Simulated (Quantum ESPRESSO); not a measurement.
Li6MgBr8 (changed cell): field gradients at the nuclei

```yaml
crystal:
  lattice:
    - [0.00000, 5.51381, 5.35003]
    - [5.51381, 0.00000, 5.35003]
    - [5.51381, 5.51381, 0.00000]
  atoms:
    - { symbol: Li, position: [0.00000, 0.50000, 0.00000] }
    - { symbol: Li, position: [0.50000, 0.00000, 0.00000] }
    - { symbol: Li, position: [0.50000, 0.00000, 0.50000] }
    - { symbol: Li, position: [0.00000, 0.50000, 0.50000] }
    - { symbol: Li, position: [0.00000, 0.00000, 0.50000] }
    - { symbol: Li, position: [0.50000, 0.50000, 0.00000] }
    - { symbol: Mg, position: [0.00000, 0.00000, 0.00000] }
    - { symbol: Br, position: [0.25000, 0.25000, 0.25000] }
    - { symbol: Br, position: [0.75000, 0.75000, 0.75000] }
    - { symbol: Br, position: [0.24321, 0.75679, 0.24321] }
    - { symbol: Br, position: [0.75679, 0.24321, 0.75679] }
    - { symbol: Br, position: [0.24321, 0.75679, 0.75679] }
    - { symbol: Br, position: [0.75679, 0.24321, 0.24321] }
    - { symbol: Br, position: [0.24849, 0.24849, 0.75151] }
    - { symbol: Br, position: [0.75151, 0.75151, 0.24849] }
```
The cell was made here from a computed Materials Project entry: strained by -2 % along the cube axis and by +1 % across it, atoms relaxed (PBE without dispersion, pw.x of a modified build of Quantum ESPRESSO, symmetry kept). The parent is Li6MgBr8 in Fm-3m; whether this form has been observed was not checked. Stability against distortions was not tested.

Convention: |Vzz| is the largest principal value, η_Q = (Vxx − Vyy)/Vzz, |C_Q| = |eQVzz/h|. Cores are frozen. Against all-electron runs on small test molecules, this scheme's |Vzz| missed by −5 % on Br. Mg had no test against all-electron runs.

Quadrupole moments taken as inputs (sizes, barn, from the tables of PySCF and pymatgen): ⁷Li 0.0401, ²⁵Mg 0.199, ⁷⁹Br 0.313.

Problem. What do the calculations give at each independent site (field gradients by the PAW reconstruction of the field gradient on a scalar-relativistic PBE ground state (Quantum ESPRESSO, JTH datasets), 20 Ha, k-mesh 4×4×4 through Γ)?

Solution. 
```json
[
 {"site": "Li1 (atoms 1, 2, 3, 4)", "site symmetry": "2/m", "Vzz (10²¹ V/m²)": "under 0.2", "η_Q": "–", "∣C_Q∣ (MHz)": "under 0.19 (⁷Li)"},
 {"site": "Li2 (atoms 5, 6)", "site symmetry": "mmm", "Vzz (10²¹ V/m²)": "under 0.2", "η_Q": "–", "∣C_Q∣ (MHz)": "under 0.19 (⁷Li)"},
 {"site": "Mg (atom 7)", "site symmetry": "4/mmm", "Vzz (10²¹ V/m²)": "-0.21", "η_Q": "0.00", "∣C_Q∣ (MHz)": "1.00 (²⁵Mg)"},
 {"site": "Br1 (atoms 8, 9)", "site symmetry": "-4m2", "Vzz (10²¹ V/m²)": "0.42", "η_Q": "0.00", "∣C_Q∣ (MHz)": "3.21 (⁷⁹Br)"},
 {"site": "Br2 (atoms 10, 11, 12, 13)", "site symmetry": "m2m", "Vzz (10²¹ V/m²)": "1.29", "η_Q": "0.39", "∣C_Q∣ (MHz)": "9.79 (⁷⁹Br)"},
 {"site": "Br3 (atoms 14, 15)", "site symmetry": "4mm", "Vzz (10²¹ V/m²)": "1.43", "η_Q": "0.00", "∣C_Q∣ (MHz)": "10.8 (⁷⁹Br)"}
]
```
